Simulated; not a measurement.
One crystal and one scan (frozen-phonon scan) at two levels, PBE (plane waves to 420 eV, PAW, scalar-relativistic) and PBEsol (plane waves to 420 eV, PAW, scalar-relativistic), each from its own relaxed cell and on its own mesh. The cell shown is that of PBE.

Relaxed hypothetical NbAs (CsCl type):

```
CELL_PARAMETERS angstrom
      3.21784     0.00000     0.00000
      0.00000     3.21784     0.00000
      0.00000     0.00000     3.21784
ATOMIC_POSITIONS crystal
  Nb 0.00000 0.00000 0.00000
  As 0.50000 0.50000 0.50000
```

The atoms are displaced by Q × the pattern below (from a DFPT mode at Γ, largest move 1; Q in Å), at fixed cell. It is one choice among 3 degenerate patterns.

```csv
atom,x,y,z
Nb1,0.000,0.000,-0.806
As2,0.000,0.000,1.000
```

NbAs is run without spin polarisation. NbAs was placed on the CsCl prototype; in this space group it isn't among the measured cells at hand, so it is a hypothetical phase, unless it forms under other conditions. NbAs was relaxed with its symmetry unable to fall. With partly filled bands, energies and forces of such displacements shift with the k mesh and the smearing. Percentages come from the unrounded values. Both scans cover Q from -0.100 to 0.100 Å.

Results of PBE:

| Quantity | Value |
|---|---|
| Lattice constant a (Å) | 3.218 |
| Energy at Q = 0.100 Å (meV/cell) | 66 |
| Harmonic wavenumber from the curvature (finite differences) (cm⁻¹ (negative: imaginary)) | 163 |
| Space group of the distorted cell | P4mm (No. 99), lowered from Pm-3m |
| Symmetry of the curve | even: the same for both signs |
| Shape of the curve | a single well with its minimum at or next to zero displacement |

Problem. What does PBEsol give for the same quantities?

Solution. 
| quantity | PBEsol | PBE − PBEsol |
|---|---|---|
| Lattice constant a (Å) | 3.180 | +0.038 (+1.2 %) |
| Energy at Q = 0.100 Å (meV/cell) | 79 | -13 (-15 %) |
| Harmonic wavenumber from the curvature (finite differences) (cm⁻¹ (negative: imaginary)) | 176 | -13 (-7 %) |

PBE gives the higher value for: lattice constant a. PBE gives the lower value for: energy at Q = 0.100 Å; harmonic wavenumber from the curvature. Both give the same space group of the distorted cell: P4mm (No. 99), lowered from Pm-3m.

(For displaced atoms, the force is minus the slope of the energy, and its curvature is a force constant, which sets phonon frequencies.)
